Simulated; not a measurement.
Te2W (fluorite or antifluorite type, space group No. 225), the unnamed program at the PBE level (PAW), all energies at zero smearing, with the estimated change up to a 700 eV cutoff added, with one set of potentials and settings (totals compare only within such a set). Cell of 3 atoms (1 W, 2 Te): -24343.151 eV.

```tsv
element	reference phase	E (eV/atom)
W	Im-3m, 1 atoms in the cell	-10384.8193
Te	P3_221, 3 atoms in the cell	-6979.9590
```

Formation energy per atom, worked out: (-24343.151 − 1×(-10384.8193) − 2×(-6979.9590))/3 = 0.529 eV/atom (51 kJ per mol of atoms), at 0 K, without zero-point energy or fitted corrections.

Space group Fm-3m (fluorite or antifluorite type). A made-up cell: these elements were put on the sites of a structure type; neither database checked (COD, Materials Project) lists it. COD files the formula under space group No. 31, so this cell is another polymorph or a model. Whether it is the stable phase at ambient conditions was not checked. Symmetry was held in the PBE relaxation; whether a distortion lowers the energy is not shown. No spin polarisation was allowed. The references are the lowest solids computed at this level, not always the standard phases. Spin–orbit coupling is left out wherever it is not named.

Potentials: the later of the program's two PAW sets.
